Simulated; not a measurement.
Crystals of one structure type (zinc blende) and one family of elements, relaxed and computed with an electronic-structure code at the LDA level (PAW).

```tsv
crystal	V (Å³/atom)	K_Hill (GPa)
BN	5.73	401
GaN	11.05	202
BP	11.32	176
AlP	20.06	90.0
GaAs	21.98	74.5
AlAs	22.29	?
InP	24.72	71.3
```

**Question.** Fit a straight line to ln K against ln V and predict the withheld value.

**Answer.** Least squares on the 6 shown rows: ln K = -1.22 × ln V + (8.152), with a scatter of 5.1 %. For AlAs this gives 78.6. The run itself gave 75.5, a miss of 4.1 % of that.

All cells were relaxed under the symmetry of their starts (and spin orders); stability against distortions was not tested throughout. Spin–orbit coupling is left out wherever it is not named.

Potentials: the earlier of the program's two PAW sets. The files were generated under PBE; for other functionals the program regenerates the frozen cores, and for LDA and PBEsol the local potential too.
